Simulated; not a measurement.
A run. Input:

Input:
```yaml
crystal:
  lattice:
    - [3.9604061123, 0.0, 0.0]
    - [-1.9802030561, 3.4298123025, 0.0]
    - [0.0, 0.0, 4.8284293588]
  atoms:
    - { symbol: Y, position: [0.3333333333, 0.6666666667, 0.75] }
    - { symbol: Y, position: [0.6666666667, 0.3333333333, 0.25] }
    - { symbol: N, position: [0.3333333333, 0.6666666667, 0.25] }
    - { symbol: N, position: [0.6666666667, 0.3333333333, 0.75] }
kpoints:
  mp_grid: { grid: [8, 8, 6] }
basis: { xc_grid: 2 }
hamiltonian:
  xc: lda
  pseudopotentials: { kind: paw }
scf:
  occupations: { method: gaussian, width: 0.01 }
relax:
  f_tol: 0.002
  max_steps: 60
  cell: { stress_tol: 0.015 }
output: { eigenvalues: true }
```

Output (shortened):

```
Pseudopotential: Y, paw, valence charge 11
Pseudopotential: N, paw, valence charge 5
Functional definition: SPW92
Crystal: 4 atoms, lattice volume = 65.587 Å³
Basis set: ecut = 420 eV, 1289 PW (Γ), exchange–correlation on 54×54×72 points (8 copies of the dense FFT grid, shifted against one another)
Bands: 20, of which v1, the nominal top of the filled ones, is band 16 counted from 1 (15 counted from 0)
Symmetry: 24 space group operations
Space group: P63/mmc (ITA 194), of the structure as read, at distance tolerance 4.0e-5 Å
k-points: 40 of 384
SCF iter   1: F=—  HF=-8245.959956 eV  |F-HF|=—  |Δ(HF+E_count)|=         —  Δρ=1.33e-2  dr2=1.45e-1  ethr=1.77e-3  ⟨swp⟩=5.2  Hψ=3671  notcnv=0
preconditioner: auto → Resta (q_TF=auto, 2.421 Å⁻¹)
SCF iter   2: F=—  HF=-8245.932357 eV  |F-HF|=—  |Δ(HF+E_count)|=   2.76e-2  Δρ=6.29e-3  dr2=1.65e-2  ethr=4.53e-4  ⟨swp⟩=2.0  Hψ=1514  notcnv=0
SCF iter   3: F=—  HF=-8245.928564 eV  |F-HF|=—  |Δ(HF+E_count)|=   3.79e-3  Δρ=2.27e-3  dr2=1.60e-3  ethr=5.16e-5  ⟨swp⟩=2.0  Hψ=1265  notcnv=0
SCF iter   4: F=—  HF=-8245.928080 eV  |F-HF|=—  |Δ(HF+E_count)|=   4.85e-4  Δρ=2.19e-4  dr2=4.83e-5  ethr=5.00e-6  ⟨swp⟩=2.9  Hψ=1457  notcnv=0
SCF iter   5: F=—  HF=-8245.928071 eV  |F-HF|=—  |Δ(HF+E_count)|=   8.16e-6  Δρ=6.69e-5  dr2=2.48e-6  ethr=1.51e-7  ⟨swp⟩=3.0  Hψ=1430  notcnv=0
SCF iter   6: F=—  HF=-8245.928071 eV  |F-HF|=—  |Δ(HF+E_count)|=   6.30e-7  Δρ=1.92e-5  dr2=1.86e-7  ethr=7.76e-9  ⟨swp⟩=2.7  Hψ=1424  notcnv=0
SCF iter   7: F=-8245.928071 eV  HF=-8245.928071 eV  |F-HF|=1.17e-9  |Δ(HF+E_count)|=   1.34e-8  Δρ=2.10e-6  dr2=2.42e-9  ethr=3.13e-10  ⟨swp⟩=4.0  Hψ=2455  notcnv=0
SCF 1 converged in 7 iterations: F = -8245.928071 eV  dr2 = 2.42e-9
relax step   1: F+E_penalty+E_count = -8245.92807083 eV  Δ(F+E_penalty+E_count) = +0.000e0 eV  max|allowed force component| = 1.480e-16 eV/Å  Δτ_max = 0.0000 Å  P = -0.008 GPa  Ω = 65.587 Å³  (7 SCF iters, dr2 threshold 1.00e-7 eV, accepted)
Crystal: 4 atoms, lattice volume = 65.587 Å³
iter 1 solved again at ethr=1.51e-7 eV; its pass at ethr=3.10e-3 eV (dr2=4.82e-5 eV) is discarded
SCF iter   1: F=—  HF=-8245.928070 eV  |F-HF|=—  |Δ(HF+E_count)|=         —  Δρ=2.13e-6  dr2=2.50e-9  ethr=1.51e-7  ⟨swp⟩=3.2  Hψ=6012  notcnv=0
preconditioner: auto → Resta (q_TF=auto, 2.421 Å⁻¹)
SCF iter   2: F=—  HF=-8245.928071 eV  |F-HF|=—  |Δ(HF+E_count)|=   8.69e-7  Δρ=1.42e-6  dr2=1.11e-9  ethr=7.80e-12  ⟨swp⟩=2.3  Hψ=1499  notcnv=0
SCF iter   3: F=—  HF=-8245.928071 eV  |F-HF|=—  |Δ(HF+E_count)|=  4.84e-10  Δρ=7.84e-7  dr2=4.48e-10  ethr=3.48e-12  ⟨swp⟩=2.0  Hψ=1040  notcnv=0
SCF iter   4: F=—  HF=-8245.928071 eV  |F-HF|=—  |Δ(HF+E_count)|=  6.91e-11  Δρ=2.63e-7  dr2=3.13e-11  ethr=1.40e-12  ⟨swp⟩=2.0  Hψ=1049  notcnv=0
SCF iter   5: F=—  HF=-8245.928071 eV  |F-HF|=—  |Δ(HF+E_count)|=  7.28e-12  Δρ=1.40e-7  dr2=1.02e-11  ethr=1.00e-12  ⟨swp⟩=1.0  Hψ=800  notcnv=0
SCF iter   6: F=-8245.928071 eV  HF=-8245.928071 eV  |F-HF|=3.64e-12  |Δ(HF+E_count)|=  7.28e-12  Δρ=3.89e-8  dr2=6.55e-13  ethr=1.00e-12  ⟨swp⟩=5.0  Hψ=3123  notcnv=0
SCF 2 converged in 6 iterations: F = -8245.928071 eV  dr2 = 6.55e-13
relax step   2: F+E_penalty+E_count = -8245.92807083 eV  Δ(F+E_penalty+E_count) = -1.837e-10 eV  max|allowed force component| = 1.480e-16 eV/Å  Δτ_max = 0.0000 Å  P = -0.008 GPa  Ω = 65.587 Å³  stress off target by 9.18e-3 GPa  SCF on the basis re-selected at …
basis re-selected at this cell: Δ(F+E_penalty+E_count) = -1.837e-10 eV, ΔP = +0.000 GPa vs the last step
the relaxation is at rest under the 24 symmetry operations that the run kept from its start: a minimum is not shown …
SCF converged after 6 iterations
Stability not checked: this state was not tested for a lower state beside it, because too few of the mixer's solves of this state at the end of the SCF gave a …
Free energy (F): -8245.928071 eV
Harris-Foulkes:  -8245.928071 eV  (|F-HF|=3.64e-12)
Internal energy: -8245.928071 eV  (E = F + TS)
E sigma→0 (E₀):  -8245.928071 eV
Fermi energy:    10.306396 eV
--- Per-component energies (eV) ---
  E_band       = -160.063736
  E_kinetic    = 877.155446
  E_local      = -1528.908561  (includes V_loc(G=0)·N_el)
  E_nonlocal   = 201.339940
  E_hartree    = 498.771099
  E_xc         = -466.401690
  E_vxc        = -554.353330  (∫ρ·V_xc dr)
  E_paw        = -5684.456137  (= ΣΔE_a)
  E_vpaw       = -152.839590  (= ΣTr[D̂ρ^β])
  E_aug_tail   = 0.000178  (compensation charges beyond the density's cutoff)
  E_ewald      = -2144.247604
  E_core_change = 0.819260  (= ΣΔE_core)
  E_smearing   =  0.000000  (= −TS)
  E_closure    =  0.000000  (closes the sum)
  Σ components = -8245.928071   (vs F -8245.928071, Δ=0.00e0)
  [band-id]    e_kinetic+e_local+e_nonlocal+2·e_hartree+e_vxc+e_vpaw+e_augmentation_tail = -160.063720   (vs E_band -160.063736, Δ=1.58e-5)
--- Forces (eV/Å), atoms counted from 1 ---
  atom   1  Y      0.00000000     0.00000000     0.00000000
  atom   2  Y      0.00000000     0.00000000     0.00000000
  atom   3  N      0.00000000     0.00000000     0.00000000
  atom   4  N      0.00000000     0.00000000     0.00000000
  max |Σ_I F_I| component: 1.85e-17 eV/Å
--- Stress (GPa, compression-positive) ---
       -0.009179       0.000000       0.000000
        0.000000      -0.009179       0.000000
        0.000000       0.000000      -0.006010
  P = ⅓ Tr σ = -0.0081 GPa (-0.081 kbar)
--- Band table (eV; the first three rows and the last of 40) ---
  k-point 0: bands = ["-30.5369", "-30.3418", "-11.1676", "-10.7233", "-10.7233", "-10.3980", "-10.3980", "-10.1804", "-2.5670", "-2.2728", "7.6178", "7.6178", "7.9078", "7.9078", "8.7939", "9.9646", "11.9312", "12.9762", "12.9762", "15.2657"]
  k-point 1: bands = ["-30.5239", "-30.3550", "-11.1269", "-10.7016", "-10.7016", "-10.4199", "-10.4199", "-10.2799", "-2.4003", "-2.1597", "7.5590", "7.5590", "7.8211", "7.8211", "8.4091", "9.1464", "12.1614", "13.3741", "13.3741", "15.7762"]
  k-point 2: bands = ["-30.4884", "-30.3908", "-11.0004", "-10.6422", "-10.6422", "-10.5201", "-10.4795", "-10.4795", "-2.0470", "-1.9248", "7.4741", "7.4741", "7.6364", "7.6364", "7.6937", "7.9510", "12.6784", "14.4055", "14.4055", "14.5305"]
  k-point 39: bands = ["-30.4178", "-30.4178", "-11.3713", "-11.3713", "-10.7272", "-10.7272", "-10.2514", "-10.2514", "-1.0413", "-1.0413", "6.7154", "6.7154", "8.1564", "8.1564", "8.6458", "8.6458", "12.3749", "12.3749", "15.0407", "15.0407"]
--- Relaxed structure (1 steps of the walk, 1 accepted, 1 SCFs on fresh bases) ---
  F+E_penalty+E_count = -8245.92807083 eV   max|allowed force component| = 1.480e-16 eV/Å   (the final SCF, on the basis selected at the relaxed cell)
  cell:  # Å, volume = 65.5867 Å³
    - [3.9604061122682648, -2.886750780837943e-11, 0.0]
    - [-1.9802030561091324, 3.429812302541917, 0.0]
    - [0.0, 0.0, 4.8284293588]
  atoms:
    - { symbol: Y, position: [0.33333333333333326, 0.6666666666666665, 0.75] }
    - { symbol: Y, position: [0.6666666666666666, 0.3333333333333332, 0.25] }
    - { symbol: N, position: [0.33333333333333326, 0.6666666666666665, 0.25] }
    - { symbol: N, position: [0.6666666666666666, 0.3333333333333332, 0.75] }
```

Cost: very roughly 7 core-seconds on shared cores.

Space group P6_3/mmc. The first step of the workflow began from a Materials Project structure, measured or hypothetical; the Crystallography Open Database copy checked does not list it. COD files the formula under space group No. 225. Its standing as an ambient phase is unchecked. Symmetry was held in the LDA relaxation; its stability against distortions is not shown here. No spin polarisation was allowed. Scalar-relativistic: spin–orbit coupling is off unless named, which matters more the heavier the elements.

Potentials: the later of the program's two PAW sets.

The program is a plane-wave DFT code.
